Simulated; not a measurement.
An input (plane waves, PAW) for FrF (CsCl-type structure) that has something wrong with it:

```yaml
crystal:
  lattice:
    - [3.6993671563, 0.0, 0.0]
    - [0.0, 3.6993671563, 0.0]
    - [0.0, 0.0, 3.6993671563]
  atoms:
    - { symbol: Fr, position: [0.0, 0.0, 0.0] }
    - { symbol: F, position: [0.5, 0.5, 0.5] }
basis:
  ecutwfc: 600
  ecutrho_ratio: 1
kpoints:
  mp_grid: { grid: [6, 6, 6] }
hamiltonian:
  xc: pbesol
scf:
  occupations: { method: gaussian, width: 0.05 }
  max_iter: 60
output:
  forces: true
  stress: true
```

Launched as:
```sh
dft run input.yaml --threads 4 --pin off --max-ram 4096MiB --backend cpu --events-out ev --progress --plain --runs-dir out
```

**Question.** What is wrong with it?

**Answer.** A density cutoff of only 1 times the waves' cutoff, where the density, a product of two waves, needs 4 times. Against the sound input: basis.ecutrho_ratio: 5 → 1 (the cap on iterations is only a precaution).

What the program printed:

```
Warning: basis.ecutrho_ratio = 1 (ecutrho = 600 eV) is below the records' recommended 2400 eV
```

SCF trace (energy estimate counted from the last row):
```
iteration   ΔE (eV)  density residual (eV)
        1   -10.119                 6.54e1
        2    -1.165                 2.90e0
        3    -0.115                5.65e-1
        4     0.017                1.35e-2
        5   1.2e-05                1.01e-3
        6  -1.8e-04                1.70e-4
        7  -1.5e-04                1.21e-5
        8     0.000                6.80e-8
        9     0.000                7.35e-9
```

```
SCF 1 converged in 9 iterations: F = -15350.297942 eV  dr2 = 7.35e-9
SCF converged after 9 iterations
Free energy (F): -15350.297942 eV
E sigma→0 (E₀):  -15350.297942 eV
Fermi energy:    9.056257 eV
--- Forces (eV/Å), atoms counted from 1 ---
  atom   1  Fr     0.00000000     0.00000000     0.00000000
  atom   2  F      0.00000000     0.00000000     0.00000000
--- Stress (GPa, compression-positive) ---
        0.949829       0.000000       0.000000
        0.000000       0.949829       0.000000
        0.000000       0.000000       0.949829
  P = ⅓ Tr σ = 0.9498 GPa (9.498 kbar)
settings of this run that can trade accuracy for cost: basis.ecutrho_ratio < 4. Do not mix this run's numbers with those of runs without the same settings; the input reference describes each key
```

The run converged all the same; its warnings (cutoff below recommended) point to the fault. Its energy lies -1486 meV/atom from the sound one. It took about 4 core-seconds on a shared host. The run before the change (PBEsol, 600 eV, 6×6×6 mesh) gave:

| run | P (GPa) | gap on the mesh (eV) | cell moment (μB) | largest force component (eV/Å) |
| --- | --- | --- | --- | --- |
| sound | 0.0 | 5.18 | – | 0.000 |
| spoiled | 0.9 | 5.24 | – | 0.000 |

The start was a prototype's sites filled with these elements, not a measured cell.

Of that run: Semilocal functionals underestimate band gaps, commonly by a third or more.
